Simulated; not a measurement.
A starting guess for YN:

```
CELL_PARAMETERS angstrom
      0.00000     2.60035     2.60035
      2.60035     0.00000     2.60035
      2.60035     2.60035     0.00000
ATOMIC_POSITIONS crystal
  N  0.75000 0.75000 0.75000
  Y  0.00000 0.00000 0.00000
```

Problem. What pressure does PBEsol in a plane-wave PAW code find here?

Solution. 1.8 GPa.

Problem. Cell and atoms are relaxed under the start's symmetry. What changes?

Solution. The volume grows by 1.4 % and the energy changes by -1 meV/atom; space group F-43m. Structure at the end of this first relaxation, on an 8×8×8 k-mesh:
```
CELL_PARAMETERS angstrom
      0.00000     2.61285     2.61285
      2.61285     0.00000     2.61285
      2.61285     2.61285     0.00000
ATOMIC_POSITIONS crystal
  N  0.75000 0.75000 0.75000
  Y  0.00000 0.00000 0.00000
```

The cell is a constructed one: a structure type filled with these elements; the Crystallography Open Database copy checked does not list it. COD files the formula under space group No. 225, so this cell is another polymorph or a model. Whether it is the stable phase at ambient conditions was not checked. The PBEsol relaxation kept the symmetry of its start; whether a distortion lowers the energy is not shown. The run is not spin-polarised.

Potentials: the later of the program's two PAW sets.
